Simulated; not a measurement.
How the vibrations of MnHg change with volume

The calculation used an electronic-structure code, DFT PBEsol, scalar-relativistic, plane waves, PAW. Cutoff 420 eV, 12×12×12 k-points (Γ-centred), Gaussian smearing of 0.20 eV. Collinear spin, site moments 3.7, 0.0 μB. Phonons by linear response, acoustic sum rule imposed.

Relaxed structure:
```cif
data_structure
_symmetry_space_group_name_H-M 'Pm-3m'
_symmetry_Int_Tables_number 221
_cell_length_a 3.2407
_cell_length_b 3.2407
_cell_length_c 3.2407
_cell_angle_alpha 90.000
_cell_angle_beta 90.000
_cell_angle_gamma 90.000
_cell_volume 34.04
loop_
_atom_site_label
_atom_site_type_symbol
_atom_site_symmetry_multiplicity
_atom_site_Wyckoff_symbol
_atom_site_fract_x
_atom_site_fract_y
_atom_site_fract_z
_atom_site_occupancy
Mn1 Mn 1 b 0.50000 0.50000 0.50000 1
Hg1 Hg 1 a 0.00000 0.00000 0.00000 1
```

In a metal, frequencies depend on the k mesh and the smearing, soft modes most. Spin–orbit coupling is left out, which matters for heavy elements.


(1) Give the optical frequencies at Γ (cm⁻¹) at the three volumes and the mode Grüneisen parameters.

(2) What pressures hold the two strained cells, and what bulk modulus follows?

## Answers

(1)
| 0.98 V | V | 1.02 V | γ | degeneracy |
| --- | --- | --- | --- | --- |
| 166 | 158 | 151 | 2.42 | 3 |

(2) 2.06 GPa at 0.98 V and -1.74 GPa at 1.02 V, so B = −dP/d ln V ≈ 95 GPa.

Cost: 6 runs of about 5.5 core-minutes in all, on Arm Neoverse V2 (shared hosts).